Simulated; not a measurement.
Relaxed BaGaSnH (space group P3m1):

```
BaGaSnH
1.0
    4.54414     0.00000     0.00000
   -2.27207     3.93534     0.00000
    0.00000     0.00000     5.32118
Ba Ga Sn H
1 1 1 1
Cartesian
  0.00000   2.62356   5.30207
  0.00000   0.00000   2.20826
  2.27207   1.31178   2.87033
  0.00000   0.00000   0.49425
```

In this cell atom 1 (Ba, nearest neighbour H at 2.673 Å; its periodic images, 4.5 Å or more away, move with it) is moved by u·(1.000, 0.000, 0.000) + v·(0.000, 1.000, 0.000); the rest is frozen.

The numbers are results of r2SCAN+rVV10 (plane waves to 500 eV, PAW, scalar-relativistic), not measurements. k mesh 7×7×5 (Γ-centred), Fermi-Dirac smearing 0.05 eV. The energy includes the smearing's −TS. Points where atoms come too close for the PAW data are left out (x in tables, blank in figures). BaGaSnH was relaxed with its symmetry unable to fall. The zero of ΔE is the undisplaced structure. Axes are in Å.

Problem. Give the computed ΔE (meV/cell) at all points of the grid u = -0.880, -0.440, 0.000, 0.440, 0.880 by v = -0.880, -0.440, 0.000, 0.440, 0.880.

Solution. ΔE (meV/cell), with u across and v down:

```
v \ u   -0.880  -0.440  0.000  0.440  0.880
------  ------  ------  -----  -----  -----
-0.880    2477    2148      x   2148   2477
-0.440    1419     616    388    616   1419
0.000     1559     339      0    339   1559
0.440        x     825    292    825      x
0.880        x    1887   1136   1887      x
```

(A displaced cell: forces are minus the slopes of the energy, force constants its curvatures, and phonons follow from these.)
